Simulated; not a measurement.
Q: Each is relaxed and computed with PBE in a plane-wave PAW code. Which is the only one with a gap?
A) ZrB2, MoSi2 or CaC2 type
B) PRu, CsCl type
C) BP, P4_2/mnm (B on 4f, P on 4g)
D) MoP, CsCl type

A: C, BP, P4_2/mnm (B on 4f, P on 4g). BP: gap 0.47 eV (indirect); MoP: metal; ZrB2: metal; PRu: metal. Constructed cells (a structure type filled with these elements, in neither database checked): MoP, CsCl type; ZrB2, MoSi2 or CaC2 type; PRu, CsCl type. Typed or built starts, not in the databases checked: BP, P4_2/mnm (B on 4f, P on 4g). Not the usual ambient phase: MoP, CsCl type; PRu, CsCl type; BP, P4_2/mnm (B on 4f, P on 4g); ZrB2, MoSi2 or CaC2 type. All cells were relaxed under the symmetry of their starts (and spin orders); stability against distortions was not tested throughout. Rows with no word on spin ran without spin polarisation. Scalar-relativistic: spin–orbit coupling is off unless named, which matters more the heavier the elements.

Potentials: the earlier of the program's two PAW sets.
